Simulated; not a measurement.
SrSnO$_{3}$ (cubic perovskite, Pm-3m), PBEsol in a plane-wave PAW code. The conduction-band minimum lies at Γ, with 1 equivalent valley. Second derivatives d²E/dk² of the lowest band at one valley (eV·Å²), along Cartesian directions:

```tsv
direction	d²E/dk²
[100]	38.48
[010]	38.48
[001]	38.48
[110]	38.48
[101]	38.48
[011]	38.48
```

Find the principal effective masses, the density-of-states mass and the conductivity mass.

Off-diagonal terms follow from H_xy = H[110] − (H_xx + H_yy)/2, and m*/mₑ = 7.620 eV·Å² over each eigenvalue: 0.20, 0.20, 0.20. One valley's DOS mass (m₁m₂m₃)^(1/3) = 0.20, conductivity mass 3/(Σ 1/mᵢ) = 0.20 mₑ.

What effective density of states Nc follows at 300 K for parabolic valleys?

Nc = 2.509e19 × 1 × (0.20)^(3/2) ≈ 2.2e18 cm⁻³.

With the computed static dielectric constant 87.6 (mean of the diagonal), estimate a hydrogenic donor's binding energy and radius.

E = 13.606 eV × 0.20/87.6² ≈ 0.35 meV; a = 0.529 Å × ε/m* ≈ 230 Å. Semilocal masses tend to be too small where the gap is.

The cell is a constructed one: a structure type filled with these elements; the Crystallography Open Database files this formula in space group No. 221, but the cells were not matched. Its standing as an ambient phase is unchecked. Symmetry was held in the PBEsol relaxation. At this level the phase is dynamically unstable (imaginary phonons). Spin–orbit coupling is left out wherever it is not named.

Potentials: the later of the program's two PAW sets.
